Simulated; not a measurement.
Input file for the program:

Input:
```yaml
crystal:
  lattice:
    - [2.75036746, 0.0, 0.0]
    - [-1.37518373, 2.3818880901, 0.0]
    - [0.0, 0.0, 31.0]
  periodic: [true, true, false]
  atoms:
    - { symbol: Ag, position: [0.3333333333, 0.6666666667, 0.4604765772] }
    - { symbol: Ag, position: [0.6666666667, 0.3333333333, 0.5395234228] }
kpoints:
  mp_grid: { grid: [24, 24, 1] }
hamiltonian:
  xc: r2scan
  dispersion: d4
  pseudopotentials: { kind: paw }
scf:
  occupations: { method: gaussian, width: 0.1 }
relax:
  f_tol: 0.005
  max_steps: 150
output:
  eigenvalues: true
  stress: true
  write_potential: true
  volumetric_format: []
```

Output (shortened):

```
WARN output.stress: scf.convergence.dr2_threshold = 2.5e-8 eV (the default of a walk held to its f_tol) is looser than the 2e-10 eV advised for a printed …
Pseudopotential: Ag, paw, valence charge 19
Functional definition: r2SCAN
Crystal: 2 atoms, lattice volume = 203.083 Å³
Basis set: ecut = 500 eV, 4997 PW (Γ), exchange–correlation on 96×96×960 points (64 copies of the dense FFT grid, shifted against one another)
Bands: 23, of which v1, the nominal top of the filled ones, is band 19 counted from 1 (18 counted from 0)
Symmetry: 12 space group operations
Space group: P-3m1 (ITA 164), of the structure as read, at distance tolerance 5.9e-5 Å
k-points: 61 of 576
SCF iter   1: F=—  HF=-15207.301711 eV  |F-HF|=—  |Δ(HF+E_count)|=         —  Δρ=5.09e-3  dr2=5.12e-2  dr2_τ=2.43e-3  ethr=1.77e-3  ⟨swp⟩=11.7  Hψ=10659  notcnv=0
preconditioner: auto → LDOS
SCF iter   2: F=—  HF=-15207.322155 eV  |F-HF|=—  |Δ(HF+E_count)|=   2.04e-2  Δρ=6.99e-3  dr2=8.17e-2  dr2_τ=3.94e-3  ethr=1.35e-4  ⟨swp⟩=3.0  Hψ=4134  notcnv=0  defer=19
SCF iter   3: F=—  HF=-15207.298760 eV  |F-HF|=—  |Δ(HF+E_count)|=   2.34e-2  Δρ=1.07e-3  dr2=1.83e-3  dr2_τ=1.26e-4  ethr=1.35e-4  ⟨swp⟩=2.6  Hψ=2928  notcnv=0  defer=19
SCF iter   4: F=—  HF=-15207.298112 eV  |F-HF|=—  |Δ(HF+E_count)|=   6.48e-4  Δρ=8.77e-5  dr2=9.24e-6  dr2_τ=1.66e-6  ethr=4.81e-6  ⟨swp⟩=4.2  Hψ=3826  notcnv=0  defer=19
SCF iter   5: F=—  HF=-15207.298181 eV  |F-HF|=—  |Δ(HF+E_count)|=   6.92e-5  Δρ=2.04e-5  dr2=5.12e-7  dr2_τ=1.75e-7  ethr=2.43e-8  ⟨swp⟩=3.3  Hψ=3176  notcnv=0  defer=19
SCF iter   6: F=-15207.298181 eV  HF=-15207.298181 eV  |F-HF|=8.27e-9  |Δ(HF+E_count)|=   3.75e-8  Δρ=3.28e-6  dr2=2.06e-8  dr2_τ=3.06e-9  ethr=1.35e-9  ⟨swp⟩=20.5  Hψ=17388  notcnv=0
SCF 1 converged in 6 iterations: F = -15207.298181 eV  dr2 = 2.06e-8
relax step   1: F+E_penalty+E_count = -15207.29818077 eV  Δ(F+E_penalty+E_count) = +0.000e0 eV  max|allowed force component| = 1.226e-1 eV/Å  Δτ_max = 0.0000 Å  (6 SCF iters, dr2 threshold 6.25e-7 eV, accepted)
Crystal: 2 atoms, lattice volume = 203.083 Å³
iter 1 solved again at ethr=4.74e-5 eV; its pass at ethr=3.10e-3 eV (dr2=1.80e-2 eV) is discarded
SCF iter   1: F=—  HF=-15207.000101 eV  |F-HF|=—  |Δ(HF+E_count)|=         —  Δρ=2.17e-3  dr2=1.73e-2  dr2_τ=4.93e-1  ethr=4.74e-5  ⟨swp⟩=2.9  Hψ=6792  notcnv=0  defer=11
preconditioner: auto → LDOS
SCF iter   2: F=—  HF=-15207.309946 eV  |F-HF|=—  |Δ(HF+E_count)|=   3.10e-1  Δρ=2.78e-3  dr2=4.60e-2  dr2_τ=3.87e-4  ethr=4.54e-5  ⟨swp⟩=3.2  Hψ=3168  notcnv=0  defer=11  recentre
SCF iter   3: F=—  HF=-15207.300548 eV  |F-HF|=—  |Δ(HF+E_count)|=   9.40e-3  Δρ=8.53e-4  dr2=2.06e-3  dr2_τ=5.74e-5  ethr=4.54e-5  ⟨swp⟩=3.0  Hψ=3093  notcnv=0  defer=11
SCF iter   4: F=—  HF=-15207.300434 eV  |F-HF|=—  |Δ(HF+E_count)|=   1.14e-4  Δρ=3.15e-4  dr2=2.71e-4  dr2_τ=9.46e-6  ethr=5.42e-6  ⟨swp⟩=2.9  Hψ=2852  notcnv=0  defer=11
SCF iter   5: F=—  HF=-15207.300463 eV  |F-HF|=—  |Δ(HF+E_count)|=   2.87e-5  Δρ=1.12e-4  dr2=7.03e-5  dr2_τ=8.52e-7  ethr=7.13e-7  ⟨swp⟩=3.6  Hψ=2917  notcnv=0  defer=20
SCF iter   6: F=—  HF=-15207.300452 eV  |F-HF|=—  |Δ(HF+E_count)|=   1.08e-5  Δρ=2.82e-5  dr2=3.27e-6  dr2_τ=6.23e-8  ethr=1.85e-7  ⟨swp⟩=3.2  Hψ=2649  notcnv=0  defer=20
SCF iter   7: F=-15207.300452 eV  HF=-15207.300452 eV  |F-HF|=3.31e-7  |Δ(HF+E_count)|=   4.93e-8  Δρ=1.14e-5  dr2=4.41e-7  dr2_τ=9.28e-9  ethr=2.47e-9  ⟨swp⟩=24.5  Hψ=16892  notcnv=0
SCF 2 converged in 7 iterations: F = -15207.300452 eV  dr2 = 4.41e-7
relax step   2: F+E_penalty+E_count = -15207.30045175 eV  Δ(F+E_penalty+E_count) = -2.271e-3 eV  max|allowed force component| = 5.556e-2 eV/Å  Δτ_max = 0.0426 Å  (7 SCF iters, dr2 threshold 9.39e-7 eV, accepted)
Crystal: 2 atoms, lattice volume = 203.083 Å³
SCF iter   1: F=—  HF=-15207.253776 eV  |F-HF|=—  |Δ(HF+E_count)|=         —  Δρ=8.61e-4  dr2=3.27e-3  dr2_τ=7.52e-2  ethr=6.91e-5  ⟨swp⟩=4.6  Hψ=4547  notcnv=0  defer=20
preconditioner: auto → LDOS
SCF iter   2: F=—  HF=-15207.304025 eV  |F-HF|=—  |Δ(HF+E_count)|=   5.02e-2  Δρ=1.19e-3  dr2=1.32e-2  dr2_τ=6.93e-5  ethr=8.59e-6  ⟨swp⟩=3.1  Hψ=3925  notcnv=0  defer=20  recentre
SCF iter   3: F=—  HF=-15207.301355 eV  |F-HF|=—  |Δ(HF+E_count)|=   2.67e-3  Δρ=3.44e-4  dr2=4.60e-4  dr2_τ=7.99e-6  ethr=8.59e-6  ⟨swp⟩=2.7  Hψ=2478  notcnv=0  defer=20
SCF iter   4: F=—  HF=-15207.301290 eV  |F-HF|=—  |Δ(HF+E_count)|=   6.53e-5  Δρ=1.39e-4  dr2=8.58e-5  dr2_τ=1.41e-6  ethr=1.21e-6  ⟨swp⟩=2.6  Hψ=2458  notcnv=0  defer=20
SCF iter   5: F=—  HF=-15207.301334 eV  |F-HF|=—  |Δ(HF+E_count)|=   4.44e-5  Δρ=4.74e-5  dr2=9.52e-6  dr2_τ=1.55e-7  ethr=2.26e-7  ⟨swp⟩=3.0  Hψ=2534  notcnv=0  defer=20
SCF iter   6: F=-15207.301333 eV  HF=-15207.301334 eV  |F-HF|=7.27e-8  |Δ(HF+E_count)|=   5.92e-7  Δρ=7.13e-6  dr2=1.91e-7  dr2_τ=7.16e-9  ethr=5.08e-10  ⟨swp⟩=21.6  Hψ=17986  notcnv=0
SCF 3 converged in 6 iterations: F = -15207.301333 eV  dr2 = 1.91e-7
relax step   3: F+E_penalty+E_count = -15207.30133348 eV  Δ(F+E_penalty+E_count) = -8.817e-4 eV  max|allowed force component| = 4.137e-3 eV/Å  Δτ_max = 0.0166 Å  (6 SCF iters, dr2 threshold 1.93e-7 eV, accepted)
Crystal: 2 atoms, lattice volume = 203.083 Å³
iter 1 solved again at ethr=5.03e-10 eV; its pass at ethr=3.10e-3 eV (dr2=1.91e-7 eV) is discarded
SCF iter   1: F=—  HF=-15207.301334 eV  |F-HF|=—  |Δ(HF+E_count)|=         —  Δρ=7.13e-6  dr2=1.91e-7  dr2_τ=7.15e-9  ethr=5.03e-10  ⟨swp⟩=1.0  Hψ=4270  notcnv=0
preconditioner: auto → LDOS
SCF iter   2: F=—  HF=-15207.301334 eV  |F-HF|=—  |Δ(HF+E_count)|=   8.22e-8  Δρ=5.31e-6  dr2=2.54e-7  dr2_τ=5.12e-9  ethr=5.03e-10  ⟨swp⟩=2.4  Hψ=2116  notcnv=0
SCF iter   3: F=-15207.301334 eV  HF=-15207.301334 eV  |F-HF|=2.86e-10  |Δ(HF+E_count)|=   5.15e-8  Δρ=1.38e-6  dr2=7.72e-9  dr2_τ=5.41e-10  ethr=6.58e-11  ⟨swp⟩=13.5  Hψ=14714  notcnv=0
SCF 4 converged in 3 iterations: F = -15207.301334 eV  dr2 = 7.72e-9
relax step   4: F+E_penalty+E_count = -15207.30133359 eV  Δ(F+E_penalty+E_count) = -1.037e-7 eV  max|allowed force component| = 4.121e-3 eV/Å  Δτ_max = 0.0000 Å  (3 SCF iters, accepted)
Crystal: 2 atoms, lattice volume = 203.083 Å³
iter 1 solved again at ethr=2.04e-11 eV; its pass at ethr=3.10e-3 eV (dr2=7.75e-9 eV) is discarded
SCF iter   1: F=—  HF=-15207.301334 eV  |F-HF|=—  |Δ(HF+E_count)|=         —  Δρ=1.38e-6  dr2=7.72e-9  dr2_τ=5.41e-10  ethr=2.04e-11  ⟨swp⟩=1.2  Hψ=6606  notcnv=0
preconditioner: auto → LDOS
SCF iter   2: F=-15207.301334 eV  HF=-15207.301334 eV  |F-HF|=1.29e-8  |Δ(HF+E_count)|=   7.57e-9  Δρ=1.47e-6  dr2=1.58e-8  dr2_τ=4.64e-10  ethr=2.03e-11  ⟨swp⟩=15.2  Hψ=13052  notcnv=0
SCF 5 converged in 2 iterations: F = -15207.301334 eV  dr2 = 1.58e-8
WARN: The output density's exchange-correlation potential varies sharply where the density is thin …
the relaxation is at rest under the 12 symmetry operations that the run kept from its start: a minimum is not shown …
SCF converged after 2 iterations
Stability not checked: this state was not tested for a lower state beside it, because too few of the mixer's solves of this state at the end of the SCF gave a …
Free energy (F): -15207.301334 eV
Harris-Foulkes:  -15207.301334 eV  (|F-HF|=1.29e-8)
Internal energy: -15207.298677 eV  (E = F + TS)
E sigma→0 (E₀):  -15207.300006 eV
Entropy (-TS):   -0.002656 eV (-1.328 meV/atom)
Fermi energy:    -4.652352 eV
--- Per-component energies (eV) ---
  E_band       = -1335.382677
  E_kinetic    = 1057.857310
  E_local      = -128899.106683  (includes V_loc(G=0)·N_el)
  E_nonlocal   = 162.829564
  E_hartree    = 63843.448942
  E_xc         = -356.528205
  E_vxc        = -525.812963  (∫ρ·V_xc dr)
  E_paw        = -7845.606026  (= ΣΔE_a)
  E_vpaw       = -856.234808  (= ΣTr[D̂ρ^β])
  E_aug_tail   = 0.000117  (compensation charges beyond the density's cutoff)
  E_vtau       = 38.206329  (kinetic-family band-sum trace: ∫τ·v_τ [+ j·A + Jᵃ·Aᵃ] dr)
  E_ewald      = 56831.047415
  E_disp       = -0.222490  (pairwise vdW)
  E_core_change = -1.018621  (= ΣΔE_core)
  E_smearing   = -0.002656  (= −TS)
  E_closure    = 0.000000  (closes the sum)
  Σ components = -15207.301334   (vs F -15207.301334, Δ=0.00e0)
  [band-id]    e_kinetic+e_local+e_nonlocal+2·e_hartree+e_vxc+e_vpaw+e_augmentation_tail+e_vtau = -1335.363250   (vs E_band -1335.382677, Δ=1.94e-2)
--- Forces (eV/Å), atoms counted from 1 ---
  atom   1  Ag     0.00000000     0.00000000    -0.00422405
  atom   2  Ag     0.00000000     0.00000000     0.00422405
  max |Σ_I F_I| component: 1.16e-18 eV/Å
--- 2D stress c σ (N/m, compression-positive) ---
        3.108480       0.000000       0.000000
        0.000000       3.108480       0.000000
        0.000000       0.000000       0.000000
  P = ½ c Tr σ = 3.1085 N/m
--- Band table (eV; the first three rows and the last of 61) ---
  k-point 0: bands = ["-99.0920", "-99.0859", "-61.6899", "-61.6215", "-61.6213", "-61.6213", "-61.6140", "-61.6140", "-11.7932", "-11.3699", "-9.8576", "-9.5602", "-9.5602", "-9.4838", "-9.4838", "-8.2672", "-8.2672", "-7.9109", "-7.9109", "-7.0585", …
  k-point 1: bands = ["-99.0916", "-99.0855", "-61.6892", "-61.6262", "-61.6224", "-61.6204", "-61.6179", "-61.6149", "-11.7353", "-11.3249", "-9.8532", "-9.5801", "-9.5283", "-9.5035", "-9.4529", "-8.3279", "-8.2781", "-7.9636", "-7.9124", "-6.9946", …
  k-point 2: bands = ["-99.0903", "-99.0844", "-61.6873", "-61.6378", "-61.6292", "-61.6254", "-61.6196", "-61.6176", "-11.5670", "-11.1960", "-9.8436", "-9.6347", "-9.5551", "-9.4340", "-9.3616", "-8.4815", "-8.3089", "-8.0987", "-7.9172", "-6.8257", …
  k-point 60: bands = ["-99.0613", "-99.0613", "-61.7866", "-61.7808", "-61.7808", "-61.7710", "-61.6221", "-61.6221", "-10.2158", "-9.9551", "-9.9551", "-9.4782", "-9.4041", "-9.4041", "-9.3368", "-8.7486", "-8.1221", "-8.1221", "0.6923", "0.6923", "0.7419", "3.0885", "3.0885"]
--- Relaxed structure (4 steps of the walk, 4 accepted, 0 SCFs on fresh bases) ---
  F+E_penalty+E_count = -15207.30133359 eV   max|allowed force component| = 4.121e-3 eV/Å
  cell:  # Å, volume = 203.0831 Å³
    - [2.7503674599987984, 0.0, 0.0]
    - [-1.3751837299993992, 2.3818880901010404, 0.0]
    - [0.0, 0.0, 31.0]
  atoms:
    - { symbol: Ag, position: [0.3333333333333333, 0.6666666666666666, 0.4596385232760028] }
    - { symbol: Ag, position: [0.6666666666666666, 0.3333333333333333, 0.5403614767239974] }
```

Cost: around 2.1 core-minutes (rough) on shared cores.

This run is a variant of the relaxed cell: strain -2 % along x, -2 % along y, atoms relaxed.

The layer was typed in or built on a layer type; whether it exists free-standing was not checked. The strained cell keeps its size and symmetry.

Potentials: the later of the program's two PAW sets.

The program is a plane-wave DFT code.
